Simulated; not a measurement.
Crystals of one structure type (fluorite) and one family of elements, relaxed and computed with DFT-PBEsol with PAW potentials; HSE06 gaps on those cells.

```csv
crystal,gap (eV),HSE06 gap (eV)
SrCl2,5.25,6.74
BaF2,6.83,8.89
SrF2,6.90,?
CaF2,7.25,9.52
```

### Question
Fit a straight line to E_g(HSE06) against E_g and predict the withheld value.

### Answer
Least squares on the 3 shown rows: E_g(HSE06) = 1.382 × E_g + (-0.521), with a scatter of 0.02. For SrF2 this gives 9.01. The run itself gave 9.12, further off than the scatter. But a line through only 3 points fits them closely almost by construction, so that scatter understates the uncertainty of the prediction, and the miss doesn't show that SrF2 is a special case.

All cells were relaxed under the symmetry of their starts (and spin orders); stability against distortions was not tested throughout. Scalar-relativistic: spin–orbit coupling is off unless named, which matters more the heavier the elements.

Potentials: the later of the program's two PAW sets.
